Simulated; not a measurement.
The relaxed structure here is a generated cell of CoSi2: the first start was made by placing the elements on the sites of a structure type, and the end was not matched to a known phase here, so it may be hypothetical. Known forms of CoSi2 include space group No. 225.

The end point of a relaxation of CoSi2. Space group R3m (No. 160). Method: r2SCAN (plane waves to 500 eV, PAW, scalar-relativistic).

```cif
data_Co6Si12
_chemical_formula_sum 'Si12 Co6'
_space_group_name_H-M_alt 'R3m :H'
_space_group_IT_number 160
_space_group_name_Hall 'R 3 -2"'
_cell_length_a 3.71037
_cell_length_b 3.71037
_cell_length_c 21.62374
_cell_angle_alpha 90.000
_cell_angle_beta 90.000
_cell_angle_gamma 120.000
loop_
_atom_site_label
_atom_site_type_symbol
_atom_site_symmetry_multiplicity
_atom_site_Wyckoff_symbol
_atom_site_fract_x
_atom_site_fract_y
_atom_site_fract_z
_atom_site_occupancy
Si1 Si 3 a 0.00000 0.00000 0.00446 1
Co1 Co 3 a 0.00000 0.00000 0.51434 1
Si2 Si 3 a 0.00000 0.00000 0.61516 1
Co2 Co 3 a 0.00000 0.00000 0.10842 1
Si3 Si 3 a 0.00000 0.00000 0.84622 1
Si4 Si 3 a 0.00000 0.00000 0.41140 1
```
(The calculation used a cell of 6 atoms; values per cell refer to that cell.)

- Volume per atom: 14.32 Å³
- Band gap: no gap (metallic)
- Density of states at the Fermi level: about 0.37 states/eV/atom (0.05 eV Fermi–Dirac broadening, 15×15×15 k-mesh)
- Shortest distances: Co–Si 2.14 Å; Si–Si 2.46 Å; Co–Co 2.66 Å
- k-mesh: 15×15×15

Band energies at high-symmetry points (eV from the Fermi level; labels of this space group; no spin-orbit coupling), from −5 eV up to 4.0 eV:

```tsv
point	energies
Γ	-4.91 -3.97 -3.97 -3.07 -3.07 -2.71 -1.96 -1.96 -1.06 -1.06 -0.70 0.35 0.35 2.18 2.43 2.43 3.40
T	-3.96 -3.96 -3.07 -3.06 -3.06 -1.97 -1.97 -1.23 -1.23 -1.15 0.72 0.72 2.10 2.10 3.19
H2	-4.23 -3.84 -3.44 -2.88 -2.40 -2.15 -1.90 -1.78 -1.42 -1.16 -0.88 -0.61 0.88 1.24 3.38
H0	-4.23 -3.84 -3.44 -2.88 -2.40 -2.15 -1.90 -1.78 -1.42 -1.16 -0.88 -0.61 0.88 1.24 3.38
L	-4.93 -3.58 -3.41 -2.78 -2.64 -2.23 -2.09 -1.70 -1.56 -1.36 -1.06 -0.64 -0.34 0.27 2.63 2.92
S0	-4.41 -3.65 -3.53 -2.83 -2.44 -2.14 -1.87 -1.78 -1.40 -1.19 -0.88 -0.62 0.91 1.33 3.08
S2	-4.41 -3.65 -3.53 -2.83 -2.44 -2.14 -1.87 -1.78 -1.40 -1.19 -0.88 -0.62 0.91 1.33 3.08
F	-4.36 -3.80 -3.31 -2.80 -2.76 -2.41 -2.19 -1.61 -1.55 -1.51 -1.16 -1.12 0.01 0.73 1.89 2.80 2.81
```

No spin polarisation in the result. A magnetic state may lie lower.

The run could not lose the symmetry of its start: the end is stationary, and may be a saddle point rather than a minimum.

It was reached by exchanging one Co and one Si atom in a doubled (6-atom) Fm-3m (No. 225) cell (AFLOW prototype AB2_cF12_225_a_c (C1, as in CaF2)) and relaxing. It lies +0.39 eV/atom against the cell without the exchange.
